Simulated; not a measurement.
The relaxed structure here is a generated cell of WC: the first start was made by placing the elements on the sites of a structure type, and the end was not matched to a known phase here, so it may be hypothetical. Known forms of WC include space group No. 187.

A relaxed structure of WC. Space group P6₃/mmc (No. 194), NiAs type. Calculation: PBEsol (plane waves to 420 eV, PAW, scalar-relativistic).

```cif
data_C2W2
_chemical_formula_sum 'W2 C2'
_space_group_name_H-M_alt 'P 1'
_space_group_IT_number 1
_cell_length_a 2.89275
_cell_length_b 2.89275
_cell_length_c 5.71659
_cell_angle_alpha 90.000
_cell_angle_beta 90.000
_cell_angle_gamma 120.000
loop_
_space_group_symop_operation_xyz
  'x, y, z'
loop_
_atom_site_label
_atom_site_type_symbol
_atom_site_fract_x
_atom_site_fract_y
_atom_site_fract_z
_atom_site_occupancy
W1 W 0.00000 0.00000 0.00000 1
W2 W 0.00000 0.00000 0.50000 1
C1 C 0.33333 0.66667 0.25000 1
C2 C 0.66667 0.33333 0.75000 1
```

| Quantity | Value |
|---|---|
| Volume per atom | 10.36 Å³ |
| Density | 15.70 g/cm³ |
| Band gap | no gap (metallic) |
| Density of states at the Fermi level | about 0.32 states/eV/atom (0.05 eV Fermi–Dirac broadening, 18×18×8 k-mesh) |
| Shortest distances | C–W 2.20 Å; W–W 2.86 Å; C–C 2.89 Å |
| k-mesh | 18×18×8 |

No spin polarisation in the result.

The run could not lose the symmetry of its start, so the end can be a saddle point.

All atoms sit on sites fixed by symmetry, so only the cell could relax.
